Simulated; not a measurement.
MgO:
```xyz
2
Lattice="0.0000 2.1075 2.1075 2.1075 0.0000 2.1075 2.1075 2.1075 0.0000" Properties=species:S:1:pos:R:3 pbc="T T T"
Mg     0.0000     0.0000     0.0000
O      2.1075     2.1075     2.1075
```

Relaxed with PBEsol. Special points in fractions of this cell's reciprocal vectors: Γ (0.000, 0.000, 0.000); X (0.500, 0.000, 0.500); U (0.625, 0.250, 0.625); K (0.375, 0.375, 0.750); L (0.500, 0.500, 0.500); W (0.500, 0.250, 0.750).

Problem. List the band energies nearest the valence-band maximum at these points for the unnamed program at the PBEsol level (PAW).

Solution. In eV from the valence-band maximum; the three highest valence levels and at most the lowest level above the gap; … stands for higher levels left out; points with the same levels are listed once.

```tsv
k	below	above
Γ	0.00 0.00 0.00	4.62 …
X	-4.10 -1.35 -1.35	8.95 …
U	-3.51 -2.73 -1.15	9.93 …
L	-4.66 -0.65 -0.65	7.74 …
W	-2.97 -2.97 -1.78	…
```

Space group Fm-3m (rock salt). The PBEsol relaxation started from a trigonal six-atom cell of another structure and ended in rock salt. The volume moved by -16 % from the start of the relaxation.

Potentials: the earlier of the program's two PAW sets. The files were generated under PBE; for other functionals the program regenerates the frozen cores, and for LDA and PBEsol the local potential too.
